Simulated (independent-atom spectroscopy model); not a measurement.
X-ray reflectivity of Ti / CeO₂ / Rh / WSe₂ / SiC

Simulated: specular X-ray reflectivity by Parratt recursion with Névot-Croce roughness and Henke factors; no beam divergence or background; θ is the grazing angle of incidence, not 2θ. Photon energy 17479.3 eV; layers from the top.

| layer | density (g/cm³) | thickness (nm) | roughness of its top (nm) |
| --- | --- | --- | --- |
| Ti | 3.94 | 53.5 | 0.5 |
| CeO₂ | 7.07 | 5.08 | 0.96 |
| Rh | 12.02 | 6.87 | 0.54 |
| WSe₂ | 8.74 | 9.95 | 0.36 |
| SiC | 3.21 | substrate | 0.72 |

| θ (°) | log₁₀ R |
| --- | --- |
| 0.06 | -0.01 |
| 0.07 | -0.01 |
| 0.08 | -0.01 |
| 0.09 | -0.02 |
| 0.1 | -0.02 |
| 0.11 | -0.03 |
| 0.12 | -0.05 |
| 0.13 | -0.28 |
| 0.14 | -0.26 |
| 0.15 | -0.25 |
| 0.16 | -0.37 |
| 0.17 | -0.24 |
| 0.18 | -0.30 |
| 0.19 | -0.36 |
| 0.2 | -0.37 |
| 0.21 | -0.85 |
| 0.22 | -0.77 |
| 0.23 | -1.16 |
| 0.24 | -1.29 |
| 0.25 | -1.04 |
| 0.26 | -1.57 |
| 0.27 | -1.26 |
| 0.28 | -1.45 |
| 0.29 | -1.93 |
| 0.3 | -1.63 |
| 0.31 | -2.35 |
| 0.32 | -2.82 |
| 0.33 | -2.51 |
| 0.34 | -2.51 |
| 0.35 | -3.24 |
| 0.36 | -2.73 |
| 0.37 | -2.36 |
| 0.38 | -3.21 |
| 0.39 | -3.32 |
| 0.4 | -2.97 |
| 0.41 | -2.82 |
| 0.42 | -3.21 |
| 0.43 | -2.92 |
| 0.44 | -2.37 |
| 0.45 | -2.67 |
| 0.46 | -2.71 |
| 0.47 | -2.40 |
| 0.48 | -2.81 |
| 0.49 | -3.08 |
| 0.5 | -2.79 |
| 0.51 | -3.30 |
| 0.52 | -4.31 |
| 0.53 | -3.40 |
| 0.54 | -3.43 |
| 0.55 | -4.47 |

The reflectivity stays below one half from 0.19° on. Away from its ends the grid shows 13 minima deeper than 0.02 in log₁₀ R, and log₁₀ R is -4.5 at 0.55°. Above the critical angle this step would barely resolve the fastest fringes.
